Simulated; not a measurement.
BeS:
```
BeS
1.0
    3.41151     0.00000     0.00000
   -1.70576     2.95446     0.00000
    0.00000     0.00000     5.62446
Be S
2 2
Direct
  0.33333   0.66667   0.99946
  0.66667   0.33333   0.49946
  0.66667   0.33333   0.12554
  0.33333   0.66667   0.62554
```

Relaxed with PBEsol.

Task: Decompose the optical modes at the zone centre into irreducible representations, and say which are infrared and Raman allowed.

Result: Point group 6mm: Γ_opt = A1 + 2B1 + E1 + 2E2. Infrared: A1, E1. Raman: A1, E1, E2.

Task: Assign frequencies (DFPT, DFT-PBEsol with PAW potentials; without the LO–TO term).

Result: E2 157, B1 372, E2 549, A1 570, E1 579, B1 610 cm⁻¹.

Subscripts of B labels follow the axes of the standard setting.

Space group P6_3mc (wurtzite). The start of the workflow was typed in or built on a structure type; neither database checked (COD, Materials Project) lists it. COD files the formula under space group No. 216, so this cell is another polymorph or a model. Whether it is the stable phase at ambient conditions was not checked. Symmetry was held in the PBEsol relaxation; phonons on a q-mesh show no instability.

Potentials: the earlier of the program's two PAW sets. The files were generated under PBE; for other functionals the program regenerates the frozen cores, and for LDA and PBEsol the local potential too.
